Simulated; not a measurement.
AlN (wurtzite, space group No. 186), the unnamed program at the r²SCAN level (PAW). The conduction-band minimum lies at Γ, with 1 equivalent valley. Second derivatives d²E/dk² of the lowest band at one valley (eV·Å²), along Cartesian directions:

```json
[
 {"direction": "[100]", "d²E/dk²": "24.60"},
 {"direction": "[010]", "d²E/dk²": "24.60"},
 {"direction": "[001]", "d²E/dk²": "25.62"},
 {"direction": "[110]", "d²E/dk²": "24.60"},
 {"direction": "[101]", "d²E/dk²": "25.11"},
 {"direction": "[011]", "d²E/dk²": "25.11"}
]
```

Task: Find the principal effective masses, the density-of-states mass and the conductivity mass.

Result: Off-diagonal terms follow from H_xy = H[110] − (H_xx + H_yy)/2, and m*/mₑ = 7.620 eV·Å² over each eigenvalue: 0.30, 0.31, 0.31. One valley's DOS mass (m₁m₂m₃)^(1/3) = 0.31, conductivity mass 3/(Σ 1/mᵢ) = 0.31 mₑ.

Task: What effective density of states Nc follows at 300 K for parabolic valleys?

Result: Nc = 2.509e19 × 1 × (0.31)^(3/2) ≈ 4.3e18 cm⁻³.

Space group P6_3mc (wurtzite). The r²SCAN relaxation kept the symmetry of its start.

Potentials: the later of the program's two PAW sets. The files were generated under PBE; for other functionals the program regenerates the frozen cores, and for LDA and PBEsol the local potential too.

Edges and masses are those of Kohn–Sham bands, whose gap is no quasiparticle gap.
